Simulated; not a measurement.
Input:

Input:
```yaml
crystal:
  lattice:
    - [0.0, 2.3131558686, -5.8140119115]
    - [0.0, 2.3131558686, 5.8140119115]
    - [4.1701645857, 0.0, 0.0]
  atoms:
    - { symbol: La, position: [0.3599360823, 0.6400639177, 0.0] }
    - { symbol: La, position: [0.6436974481, 0.3563025519, 0.5] }
    - { symbol: Al, position: [0.066771484, 0.933228516, 0.0] }
    - { symbol: Ge, position: [0.9295949856, 0.0704050144, 0.5] }
kpoints:
  mp_grid: { grid: [10, 10, 10] }
hamiltonian:
  xc: r2scan
  pseudopotentials: { paw: { folder: ./paw }, kind: paw }
scf:
  occupations: { method: gaussian, width: 0.05 }
relax:
  f_tol: 0.01
  max_steps: 60
  cell: { stress_tol: 0.008 }
output: { eigenvalues: true }
```

Output (shortened):

```
Pseudopotential: La, paw, valence charge 11
Pseudopotential: Al, paw, valence charge 3
Pseudopotential: Ge, paw, valence charge 14
Functional definition: r2SCAN
Crystal: 4 atoms, lattice volume = 112.167 Å³
Basis set: ecut = 500 eV, 2875 PW (Γ), exchange–correlation on 192×192×128 points (64 copies of the dense FFT grid, shifted against one another)
Bands: 24, of which v1, the nominal top of the filled ones, is band 20 counted from 1 (19 counted from 0)
Symmetry: 4 space group operations
Space group: Amm2 (ITA 38), of the structure as read, at distance tolerance 4.8e-5 Å
k-points: 186 of 1000 (time reversal used)
SCF iter   1: F=—  HF=-17376.392469 eV  |F-HF|=—  |Δ(HF+E_count)|=         —  Δρ=3.63e-2  dr2=2.79e0  dr2_τ=1.38e-2  ethr=3.10e-3  ⟨swp⟩=6.6  Hψ=22827  notcnv=0
preconditioner: auto → Kerker (q_TF=auto, 2.288 Å⁻¹)
SCF iter   2: F=—  HF=-17376.086922 eV  |F-HF|=—  |Δ(HF+E_count)|=   3.06e-1  Δρ=1.99e-2  dr2=8.17e-1  dr2_τ=3.96e-3  ethr=3.10e-3  ⟨swp⟩=3.6  Hψ=10787  notcnv=0  defer=60
SCF iter   3: F=—  HF=-17376.021064 eV  |F-HF|=—  |Δ(HF+E_count)|=   6.59e-2  Δρ=7.32e-3  dr2=1.08e-1  dr2_τ=7.59e-4  ethr=2.09e-3  ⟨swp⟩=4.6  Hψ=9895  notcnv=0  defer=67
SCF iter   4: F=—  HF=-17375.997248 eV  |F-HF|=—  |Δ(HF+E_count)|=   2.38e-2  Δρ=2.80e-3  dr2=1.49e-2  dr2_τ=8.96e-5  ethr=2.76e-4  ⟨swp⟩=4.2  Hψ=10304  notcnv=0  defer=68
SCF iter   5: F=—  HF=-17376.002688 eV  |F-HF|=—  |Δ(HF+E_count)|=   5.44e-3  Δρ=8.61e-4  dr2=2.11e-3  dr2_τ=3.43e-5  ethr=3.82e-5  ⟨swp⟩=2.7  Hψ=7959  notcnv=0  defer=52
SCF iter   6: F=—  HF=-17376.003153 eV  |F-HF|=—  |Δ(HF+E_count)|=   4.66e-4  Δρ=3.23e-4  dr2=2.91e-4  dr2_τ=1.94e-6  ethr=5.41e-6  ⟨swp⟩=2.0  Hψ=7003  notcnv=0  defer=52
SCF iter   7: F=—  HF=-17376.003295 eV  |F-HF|=—  |Δ(HF+E_count)|=   1.42e-4  Δρ=1.30e-4  dr2=5.23e-5  dr2_τ=1.64e-7  ethr=7.46e-7  ⟨swp⟩=2.0  Hψ=7751  notcnv=0  defer=52
SCF iter   8: F=—  HF=-17376.003328 eV  |F-HF|=—  |Δ(HF+E_count)|=   3.26e-5  Δρ=5.24e-5  dr2=7.09e-6  dr2_τ=3.11e-8  ethr=1.34e-7  ⟨swp⟩=2.0  Hψ=7237  notcnv=0  defer=52
SCF iter  10: F=-17376.003333 eV  HF=-17376.003333 eV  |F-HF|=2.70e-8  |Δ(HF+E_count)|=   2.25e-7  Δρ=5.93e-6  dr2=6.62e-8  dr2_τ=6.74e-10  ethr=2.56e-10  ⟨swp⟩=14.2  Hψ=30724  notcnv=0
SCF 1 converged in 10 iterations: F = -17376.003333 eV  dr2 = 6.62e-8
relax step   1: F+E_penalty+E_count = -17376.00333265 eV  Δ(F+E_penalty+E_count) = +0.000e0 eV  max|allowed force component| = 1.127e-2 eV/Å  Δτ_max = 0.0000 Å  P = +0.059 GPa  Ω = 112.167 Å³  (10 SCF iters, dr2 threshold 1.00e-7 eV, accepted)
Crystal: 4 atoms, lattice volume = 112.304 Å³
iter 1 solved again at ethr=8.07e-8 eV; its pass at ethr=3.10e-3 eV (dr2=3.15e-5 eV) is discarded
SCF iter   1: F=—  HF=-17376.003282 eV  |F-HF|=—  |Δ(HF+E_count)|=         —  Δρ=1.26e-4  dr2=2.93e-5  dr2_τ=1.85e-5  ethr=8.07e-8  ⟨swp⟩=2.7  Hψ=36215  notcnv=0
preconditioner: auto → Kerker (q_TF=auto, 2.287 Å⁻¹)
SCF iter   2: F=—  HF=-17376.003378 eV  |F-HF|=—  |Δ(HF+E_count)|=   9.54e-5  Δρ=6.87e-5  dr2=9.73e-6  dr2_τ=1.02e-7  ethr=7.51e-8  ⟨swp⟩=2.0  Hψ=8110  notcnv=0
SCF iter   3: F=—  HF=-17376.003378 eV  |F-HF|=—  |Δ(HF+E_count)|=   2.42e-7  Δρ=2.01e-5  dr2=1.02e-6  dr2_τ=1.39e-8  ethr=2.50e-8  ⟨swp⟩=2.0  Hψ=5348  notcnv=0
SCF iter   4: F=—  HF=-17376.003378 eV  |F-HF|=—  |Δ(HF+E_count)|=   2.95e-7  Δρ=9.76e-6  dr2=1.83e-7  dr2_τ=2.10e-9  ethr=2.61e-9  ⟨swp⟩=2.0  Hψ=7739  notcnv=0
SCF iter   5: F=—  HF=-17376.003378 eV  |F-HF|=—  |Δ(HF+E_count)|=   6.53e-8  Δρ=5.33e-6  dr2=5.45e-8  dr2_τ=5.13e-10  ethr=1.11e-10  ⟨swp⟩=8.2  Hψ=25151  notcnv=0
SCF iter   6: F=-17376.003378 eV  HF=-17376.003378 eV  |F-HF|=3.69e-9  |Δ(HF+E_count)|=   2.86e-8  Δρ=1.89e-6  dr2=7.23e-9  dr2_τ=4.90e-11  ethr=1.11e-10  ⟨swp⟩=5.3  Hψ=17650  notcnv=0
SCF 2 converged in 6 iterations: F = -17376.003378 eV  dr2 = 7.23e-9
relax step   2: F+E_penalty+E_count = -17376.00337790 eV  Δ(F+E_penalty+E_count) = -4.525e-5 eV  max|allowed force component| = 2.950e-3 eV/Å  Δτ_max = 0.0013 Å  P = -0.018 GPa  Ω = 112.304 Å³  energy of the carried Pulay correction = -1.457e-5 eV  (6 SCF …
Crystal: 4 atoms, lattice volume = 112.274 Å³
iter 1 solved again at ethr=6.22e-9 eV; its pass at ethr=3.10e-3 eV (dr2=2.43e-6 eV) is discarded
SCF iter   1: F=—  HF=-17376.003381 eV  |F-HF|=—  |Δ(HF+E_count)|=         —  Δρ=2.76e-5  dr2=2.32e-6  dr2_τ=9.49e-7  ethr=6.22e-9  ⟨swp⟩=2.5  Hψ=35725  notcnv=0
preconditioner: auto → Kerker (q_TF=auto, 2.287 Å⁻¹)
SCF iter   2: F=—  HF=-17376.003386 eV  |F-HF|=—  |Δ(HF+E_count)|=   4.80e-6  Δρ=1.43e-5  dr2=7.41e-7  dr2_τ=5.55e-9  ethr=5.94e-9  ⟨swp⟩=2.0  Hψ=7950  notcnv=0
SCF iter   3: F=—  HF=-17376.003386 eV  |F-HF|=—  |Δ(HF+E_count)|=   7.53e-8  Δρ=4.56e-6  dr2=8.69e-8  dr2_τ=8.21e-10  ethr=1.90e-9  ⟨swp⟩=2.0  Hψ=5328  notcnv=0
SCF iter   4: F=—  HF=-17376.003386 eV  |F-HF|=—  |Δ(HF+E_count)|=   3.19e-9  Δρ=2.25e-6  dr2=1.16e-8  dr2_τ=1.56e-10  ethr=2.23e-10  ⟨swp⟩=2.0  Hψ=7734  notcnv=0
SCF iter   5: F=—  HF=-17376.003386 eV  |F-HF|=—  |Δ(HF+E_count)|=   1.56e-9  Δρ=1.24e-6  dr2=2.65e-9  dr2_τ=3.56e-11  ethr=5.91e-12  ⟨swp⟩=5.0  Hψ=19416  notcnv=0
SCF iter   6: F=-17376.003386 eV  HF=-17376.003386 eV  |F-HF|=5.46e-11  |Δ(HF+E_count)|=   1.18e-9  Δρ=3.36e-7  dr2=2.63e-10  dr2_τ=1.98e-12  ethr=5.91e-12  ⟨swp⟩=4.6  Hψ=16326  notcnv=0
SCF 3 converged in 6 iterations: F = -17376.003386 eV  dr2 = 2.63e-10
relax step   3: F+E_penalty+E_count = -17376.00338562 eV  Δ(F+E_penalty+E_count) = -7.721e-6 eV  max|allowed force component| = 8.172e-4 eV/Å  Δτ_max = 0.0003 Å  P =  0.000 GPa  Ω = 112.274 Å³  energy of the carried Pulay correction = -1.140e-5 eV  (6 SCF …
Crystal: 4 atoms, lattice volume = 112.274 Å³
iter 1 solved again at ethr=9.79e-8 eV; its pass at ethr=3.10e-3 eV (dr2=3.82e-5 eV) is discarded
SCF iter   1: F=—  HF=-17376.003396 eV  |F-HF|=—  |Δ(HF+E_count)|=         —  Δρ=1.36e-6  dr2=6.03e-10  dr2_τ=5.19e-10  ethr=9.79e-8  ⟨swp⟩=3.9  Hψ=37301  notcnv=0
preconditioner: auto → Kerker (q_TF=auto, 2.287 Å⁻¹)
SCF iter   2: F=—  HF=-17376.003397 eV  |F-HF|=—  |Δ(HF+E_count)|=   2.90e-7  Δρ=7.96e-7  dr2=2.91e-10  dr2_τ=8.51e-11  ethr=1.55e-12  ⟨swp⟩=4.1  Hψ=14079  notcnv=0
SCF iter   3: F=—  HF=-17376.003397 eV  |F-HF|=—  |Δ(HF+E_count)|=   1.02e-9  Δρ=3.96e-7  dr2=1.31e-10  dr2_τ=1.40e-11  ethr=1.00e-12  ⟨swp⟩=3.0  Hψ=9031  notcnv=0
SCF iter   4: F=—  HF=-17376.003397 eV  |F-HF|=—  |Δ(HF+E_count)|=  2.51e-10  Δρ=1.19e-7  dr2=2.57e-11  dr2_τ=1.81e-12  ethr=1.00e-12  ⟨swp⟩=2.9  Hψ=8087  notcnv=0
SCF iter   5: F=—  HF=-17376.003397 eV  |F-HF|=—  |Δ(HF+E_count)|=  1.09e-11  Δρ=7.70e-8  dr2=9.10e-12  dr2_τ=3.02e-13  ethr=1.00e-12  ⟨swp⟩=1.0  Hψ=4464  notcnv=0
SCF iter   6: F=-17376.003397 eV  HF=-17376.003397 eV  |F-HF|=7.28e-12  |Δ(HF+E_count)|=  7.28e-12  Δρ=1.47e-8  dr2=3.05e-13  dr2_τ=2.44e-14  ethr=1.00e-12  ⟨swp⟩=7.9  Hψ=23600  notcnv=0
SCF 4 converged in 6 iterations: F = -17376.003397 eV  dr2 = 3.05e-13
relax step   4: F+E_penalty+E_count = -17376.00339663 eV  Δ(F+E_penalty+E_count) = -1.101e-5 eV  max|allowed force component| = 8.154e-4 eV/Å  Δτ_max = 0.0000 Å  P =  0.000 GPa  Ω = 112.274 Å³  stress off target by 2.33e-3 GPa  SCF on the basis re-selected at …
basis re-selected at this cell: Δ(F+E_penalty+E_count) = -1.101e-5 eV, ΔP =  0.000 GPa vs the last step
the relaxation is at rest under the 4 symmetry operations that the run kept from its start: a minimum is not shown …
SCF converged after 6 iterations
Stability not checked: this state was not tested for a lower state beside it, because too few of the mixer's solves of this state at the end of the SCF gave a …
Free energy (F): -17376.003397 eV
Harris-Foulkes:  -17376.003397 eV  (|F-HF|=7.28e-12)
Internal energy: -17375.997636 eV  (E = F + TS)
E sigma→0 (E₀):  -17376.000516 eV
Entropy (-TS):   -0.005761 eV (-1.440 meV/atom)
Fermi energy:    10.043475 eV
--- Per-component energies (eV) ---
  E_band       = -234.388362
  E_kinetic    = 484.617730
  E_local      = -3173.278673  (includes V_loc(G=0)·N_el)
  E_nonlocal   = 398.704318
  E_hartree    = 1448.889751
  E_xc         = -369.921152
  E_vxc        = -412.607856  (∫ρ·V_xc dr)
  E_paw        = -13377.168122  (= ΣΔE_a)
  E_vpaw       = -449.953627  (= ΣTr[D̂ρ^β])
  E_aug_tail   = -0.000004  (compensation charges beyond the density's cutoff)
  E_vtau       = 20.350255  (kinetic-family band-sum trace: ∫τ·v_τ [+ j·A + Jᵃ·Aᵃ] dr)
  E_ewald      = -2786.832060
  E_core_change = -1.009423  (= ΣΔE_core)
  E_smearing   = -0.005761  (= −TS)
  E_closure    = 0.000000  (closes the sum)
  Σ components = -17376.003397   (vs F -17376.003397, Δ=0.00e0)
  [band-id]    e_kinetic+e_local+e_nonlocal+2·e_hartree+e_vxc+e_vpaw+e_augmentation_tail+e_vtau = -234.388356   (vs E_band -234.388362, Δ=6.86e-6)
--- Forces (eV/Å), atoms counted from 1 ---
  atom   1  La     0.00000000     0.00000000     0.00025810
  atom   2  La     0.00000000     0.00000000     0.00066348
  atom   3  Al     0.00000000     0.00000000    -0.00010637
  atom   4  Ge     0.00000000     0.00000000    -0.00081547
  max |Σ_I F_I| component: 2.60e-7 eV/Å
--- Stress (GPa, compression-positive) ---
       -0.000558       0.000000       0.000000
        0.000000      -0.002329       0.000000
        0.000000       0.000000       0.002004
  P = ⅓ Tr σ = -0.0003 GPa (-0.003 kbar)
--- Band table (eV; the first three rows and the last of 186) ---
  k-point 0: bands = ["-23.9136", "-23.7837", "-14.3483", "-14.3427", "-14.3268", "-14.3112", "-14.3098", "-7.5174", "-7.2136", "-7.1195", "-7.0468", "-6.8694", "-6.8217", "0.5816", "5.2428", "8.3961", "8.4449", "9.0646", "9.0996", "10.7494", "11.0649", …
  k-point 1: bands = ["-23.9095", "-23.7839", "-14.3484", "-14.3422", "-14.3272", "-14.3112", "-14.3098", "-7.4992", "-7.2058", "-7.1487", "-7.0450", "-6.8817", "-6.8647", "0.6709", "5.3011", "8.2068", "8.3909", "8.6655", "9.5651", "10.6527", "10.7034", …
  k-point 2: bands = ["-23.8984", "-23.7847", "-14.3487", "-14.3409", "-14.3282", "-14.3110", "-14.3099", "-7.4467", "-7.2222", "-7.1849", "-7.0406", "-6.9760", "-6.9189", "0.9216", "5.3977", "7.4878", "8.2562", "8.8589", "9.9165", "10.0324", "10.2788", …
  k-point 185: bands = ["-23.8642", "-23.7913", "-14.3496", "-14.3385", "-14.3310", "-14.3105", "-14.3098", "-7.6109", "-7.5320", "-7.1232", "-7.0399", "-6.9202", "-6.8993", "2.0145", "4.7065", "7.1034", "8.0790", "8.3788", "9.4228", "10.0782", "10.2252", …
--- Relaxed structure (3 steps of the walk, 3 accepted, 1 SCFs on fresh bases) ---
  F+E_penalty+E_count = -17376.00339663 eV   max|allowed force component| = 8.154e-4 eV/Å   (the final SCF, on the basis selected at the relaxed cell)
  cell:  # Å, volume = 112.2740 Å³
    - [-1.0371051246085234e-18, 2.3128922998525563, -5.821208155788695]
    - [1.037105124608523e-18, 2.3128922998525563, 5.821208155788695]
    - [4.169469820810662, 0.0, 7.438751636775759e-19]
  atoms:
    - { symbol: La, position: [0.3599694674654297, 0.6400305325345703, 0.0] }
    - { symbol: La, position: [0.6437807721466052, 0.35621922785339477, 0.49999999999999994] }
    - { symbol: Al, position: [0.06675120381246319, 0.9332487961875369, 0.0] }
    - { symbol: Ge, position: [0.929498556575502, 0.07050144342449804, 0.49999999999999994] }
```

Cost: around 13 core-minutes (rough) on shared cores.

The workflow started from a Materials Project entry (that database holds measured and hypothetical structures alike); the Crystallography Open Database copy checked does not list it. With Al and Ge taken as one species the cell has the higher symmetry Cmcm, so it may be an ordered model of a mixed-site phase. Its standing as an ambient phase is unchecked. The r²SCAN relaxation kept the symmetry of its start; its stability against distortions is not shown here. Scalar-relativistic: spin–orbit coupling is off unless named, which matters more the heavier the elements.

Potentials: the earlier of the program's two PAW sets. The files were generated under PBE; for other functionals the program regenerates the frozen cores, and for LDA and PBEsol the local potential too.

The program is a plane-wave DFT code.
